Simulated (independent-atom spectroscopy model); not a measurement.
Calculated thin-foil intensities (RBEB ionisation, xraylib yields and rates) for an ideal detector. Only a fixed set of main lines is modelled (Kα, Kβ; from Sc Lℓ, Lη, Lα, Lβ1-4,6,15, Lγ1-3; from Gd Mα and Mβ, which are rough), and Siegbahn partners within 80 eV are merged at their weighted mean. Lines under 0.5 % are left out. Conditions: 200 keV beam, spectrum up to 10 keV.

Task: Every element of the compound shows at least one peak. Which elements are present, and in what ratio?

| energy (keV) | relative intensity |
| --- | --- |
| 0.500 | 5.5 |
| 0.510 | 1.6 |
| 0.525 | 100.0 |
| 0.572 | 34.5 |
| 0.581 | 10.8 |
| 0.652 | 2.4 |
| 4.121 | 1.2 |
| 4.453 | 1.2 |
| 4.649 | 30.3 |
| 5.031 | 30.8 |
| 5.042 | 13.4 |
| 5.062 | 2.1 |
| 5.143 | 3.2 |
| 5.384 | 4.9 |
| 5.412 | 67.6 |
| 5.489 | 13.6 |
| 5.497 | 2.0 |
| 5.593 | 3.1 |
| 5.792 | 2.2 |
| 5.851 | 5.0 |
| 5.947 | 8.7 |
| 6.069 | 1.2 |
| 6.327 | 2.3 |
| 6.610 | 1.2 |

In this model the signal per atom, relative to the largest, is 1.00 for the peak at 5.412, 0.493 for the peak at 0.525, 0.896 for the peak at 4.649, 0.911 for the peak at 5.031.

Result: LaPrCr₂O₆. Assignments: 0.500 Cr Lℓ, 0.510 Cr Lη, 0.525 O Kα1,2, 0.572 Cr Lα1,2, 0.581 Cr Lβ1, 0.652 Cr Lβ3,4, 4.121 La Lℓ, 4.453 Pr Lℓ, 4.649 La Lα1,2, 5.031 Pr Lα1,2, 5.042 La Lβ1, 5.062 La Lβ4, 5.143 La Lβ3, 5.384 La Lβ2,15, 5.412 Cr Kα1,2, 5.489 Pr Lβ1, 5.497 Pr Lβ4, 5.593 Pr Lβ3, 5.792 La Lγ1, 5.851 Pr Lβ2,15, 5.947 Cr Kβ1,3, 6.069 La Lγ2,3, 6.327 Pr Lγ1, 6.610 Pr Lγ2,3. Intensity over signal per atom gives Cr 67.6/1.00 ≈ 68, O 100.0/0.493 ≈ 200, La 30.3/0.896 ≈ 34, Pr 30.8/0.911 ≈ 34, in the ratio 2 : 6 : 1 : 1.
